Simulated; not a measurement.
PbI$_{2}$ (space group R-3m)

```cif
data_I6Pb3
_chemical_formula_sum 'Pb3 I6'
_space_group_name_H-M_alt 'R-3m :H'
_space_group_IT_number 166
_space_group_name_Hall '-R 3 2"'
_cell_length_a 4.55233
_cell_length_b 4.55233
_cell_length_c 21.16722
_cell_angle_alpha 90.000
_cell_angle_beta 90.000
_cell_angle_gamma 120.000
loop_
_atom_site_label
_atom_site_type_symbol
_atom_site_symmetry_multiplicity
_atom_site_Wyckoff_symbol
_atom_site_fract_x
_atom_site_fract_y
_atom_site_fract_z
_atom_site_occupancy
Pb1 Pb 3 a 0.00000 0.00000 0.00000 1
I1 I 6 c 0.00000 0.00000 0.24387 1
```
(The calculation used a cell of 3 atoms; values per cell refer to that cell.)

Equation-of-state scan: isotropic scaling of the cell above, V₀ being its volume. The atoms relax within the cell's symmetry.

Computed with PBE-D3(BJ) (plane waves to 420 eV, PAW, scalar-relativistic). k mesh 9×9×9 (Γ-centred), Fermi-Dirac smearing 0.05 eV. E stands for the smeared free energy. With the shape held, the modulus is that of even scaling; a crystal free to change shape is softer. PbI2 was relaxed with its symmetry unable to fall. Spin-orbit coupling is left out, though I and Pb are heavy. ΔE is measured from the relaxed starting cell.

```csv
V (Å³/atom),ΔE (meV/atom)
37.989,23.5
38.834,14.2
39.678,7.5
40.522,3.2
41.366,0.7
42.210,0.0
43.055,0.7
43.899,2.6
44.743,5.5
45.587,9.2
46.431,13.7
```

Q: What is the fitted pressure derivative B₀′?

A: 7.1.

Q: What bulk modulus at fixed cell shape B₀ follows from a third-order Birch-Murnaghan fit?

A: 13.5 GPa.

(Under strain, the slope of the energy per volume gives the stress and its curvature an elastic modulus.)
